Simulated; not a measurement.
Given:

BaCuSF:
```cif
data_Ba2Cu2F2S2
_chemical_formula_sum 'Ba2 Cu2 S2 F2'
_space_group_name_H-M_alt 'P4/nmm :1'
_space_group_IT_number 129
_space_group_name_Hall 'P 4ab 2ab -1ab'
_cell_length_a 4.03497
_cell_length_b 4.03497
_cell_length_c 8.96159
_cell_angle_alpha 90.000
_cell_angle_beta 90.000
_cell_angle_gamma 90.000
loop_
_space_group_symop_operation_xyz
  'x, y, z'
  '-y+1/2, x+1/2, z'
  '-x, -y, z'
  'y+1/2, -x+1/2, z'
  'x+1/2, -y+1/2, -z'
  '-y, -x, -z'
  '-x+1/2, y+1/2, -z'
  'y, x, -z'
  '-x+1/2, -y+1/2, -z'
  'y, -x, -z'
  'x+1/2, y+1/2, -z'
  '-y, x, -z'
  '-x, y, z'
  'y+1/2, x+1/2, z'
  'x, -y, z'
  '-y+1/2, -x+1/2, z'
loop_
_atom_site_label
_atom_site_type_symbol
_atom_site_symmetry_multiplicity
_atom_site_Wyckoff_symbol
_atom_site_fract_x
_atom_site_fract_y
_atom_site_fract_z
_atom_site_occupancy
Ba1 Ba 2 c 0.50000 0.00000 0.18027 1
Cu1 Cu 2 b 0.50000 0.50000 0.50000 1
S1 S 2 c 0.00000 0.50000 0.35613 1
F1 F 2 a 0.00000 0.00000 0.00000 1
```

This is the PBEsol-relaxed structure.

Q: All from the unnamed program at the PBEsol level (PAW), unless another level is named. Predict the zero-point energy.

A: 30.4 meV/atom.

Q: What about the vibrational entropy at 300 K?

A: 35.5 J/(K·mol of atoms).

Q: What about the Hill bulk and shear moduli?

A: 70.1 and 32.4 GPa.

The first step of the workflow began from a Materials Project structure, measured or hypothetical; the Crystallography Open Database copy checked does not list it. Whether it is the stable phase at ambient conditions was not checked. The cell was relaxed with PBEsol under the symmetry of its start; whether a distortion lowers the energy is not shown. No spin polarisation was allowed. No Hubbard U is applied. Scalar-relativistic: spin–orbit coupling is off unless named, which matters more the heavier the elements.

Potentials: the earlier of the program's two PAW sets. The files were generated under PBE; for other functionals the program regenerates the frozen cores, and for LDA and PBEsol the local potential too.
